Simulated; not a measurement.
Input:

CdSe:
```
CdSe
1.0
    0.00000     3.07224     3.07224
    3.07224     0.00000     3.07224
    3.07224     3.07224     0.00000
Se Cd
1 1
Direct
  0.75000   0.75000   0.75000
  0.00000   0.00000   0.00000
```

This is the HSE06-relaxed structure.

**Question.** All from plane-wave PAW HSE06, unless another level is named. Predict the Bader charges.

**Answer.** Se -0.82, Cd +0.82 e.

Space group F-43m (zinc blende). The cell was relaxed with HSE06 under the symmetry of its start.

Potentials: the later of the program's two PAW sets.
